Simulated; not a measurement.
## rocksalt-structured ThB

Computed with an electronic-structure code (plane waves, PAW, 420 eV cutoff): PBE, scalar-relativistic, no spin polarisation, Γ-centred 10×10×10 mesh, 0.05 eV Gaussian smearing; PAW files: the program's generated set soft_2.

```cif
data_structure
_symmetry_space_group_name_H-M 'P 1'
_symmetry_Int_Tables_number 1
_cell_length_a 3.8887
_cell_length_b 3.8887
_cell_length_c 3.8887
_cell_angle_alpha 60.000
_cell_angle_beta 60.000
_cell_angle_gamma 60.000
_cell_volume 41.58
loop_
_atom_site_label
_atom_site_type_symbol
_atom_site_fract_x
_atom_site_fract_y
_atom_site_fract_z
_atom_site_occupancy
Th1 Th 0.50000 0.50000 0.50000 1
B1 B 0.00000 0.00000 0.00000 1
```

The cell came from substitution into a structure type; whether the compound takes it is for experiment to say.

```yaml
Space_group: Fm-3m (No. 225)
Volume: 20.79 Å³/atom
Band_gap: zero (metallic)
Density_of_states_at_the_Fermi_level: 1.2 states/(eV·atom)
Bader_charges: Th 1.50; B -1.50 e
f_electrons_orthogonalised_atomic_orbitals: Th 0.41
Formation_energy_from_the_elements_0_K_uncorrected: 0.09 eV/atom (unstable against the elements)
Bulk_modulus_Birch–Murnaghan: 97 GPa
Pressure_derivative_B0′: 3.1
```

The calculation's cell holds 15 valence electrons, an odd number. Without magnetic order each band takes two, so one stays part-filled and the crystal must be a metal. (Only strong correlation, outside this picture, could make a Mott insulator of it.)

For elements this heavy, spin–orbit coupling would shift levels and gaps; it isn't included here. Spin polarisation wasn't tried.

Run times: 8 of the runs behind this (PBE single point; inputs of 2 atoms) needed 0.81 to 6.7 s of wall time each (median 0.99 s), on 2 threads of Intel Xeon Platinum 8375C (Ice Lake). Launch command: `dft run input.yaml --threads 2 --pin off --max-ram 3072MiB --backend cpu --events-out ev --progress --plain --runs-dir out`. The hosts were shared, so the times are rough. The program was a development build.
